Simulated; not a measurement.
F:
```
CELL_PARAMETERS angstrom
      2.54878     1.69643     0.00000
     -2.54878     1.69643     0.00000
     -0.06552     0.00000     6.58524
ATOMIC_POSITIONS crystal
  F  0.59280 0.09434 0.40525
  F  0.40720 0.90566 0.59475
  F  0.09434 0.59280 0.09475
  F  0.90566 0.40720 0.90525
```

Relaxed with r²SCAN. Special points in fractions of this cell's reciprocal vectors: Γ (0.000, 0.000, 0.000); C (0.361, 0.361, 0.000); C2 (-0.361, 0.639, 0.000); Y2 (-0.500, 0.500, 0.000); M2 (-0.500, 0.500, 0.500); D (-0.360, 0.640, 0.500); D2 (0.360, 0.360, 0.500); A (0.000, 0.000, 0.500); L2 (0.000, 0.500, 0.500); V2 (0.000, 0.500, 0.000).

**Question.** List the band energies nearest the valence-band maximum at these points for DFT-r²SCAN with PAW potentials.

**Answer.** In eV from the valence-band maximum; about four levels below and three above (degenerate sets whole), none deeper than 8.9 eV; … stands for higher levels left out; points with the same levels are listed once.

```csv
k,below,above
Γ,-0.41 -0.13 -0.02 0.00,3.97 4.96 …
C,-0.60 -0.42 -0.13 -0.11,4.42 4.73 …
Y2,-0.74 -0.54 -0.16 -0.12,4.29 4.85 …
M2,-0.42 -0.42 -0.37 -0.37,4.56 4.56 …
D,-0.35 -0.35 -0.24 -0.24,4.56 4.56 …
A,-0.29 -0.29 -0.01 -0.01,4.43 4.43 …
L2,-0.35 -0.35 -0.03 -0.02,4.54 4.54 …
V2,-0.40 -0.40 -0.07 -0.06,4.57 4.57 …
```

Space group C2/c. The cell was relaxed with r²SCAN under the symmetry of its start. The substance is a gas or liquid at ambient conditions; this is its low-temperature solid. A crystal of weakly bound molecules computed without a dispersion correction: the cell and the soft elastic constants depend strongly on that.

Potentials: the later of the program's two PAW sets.
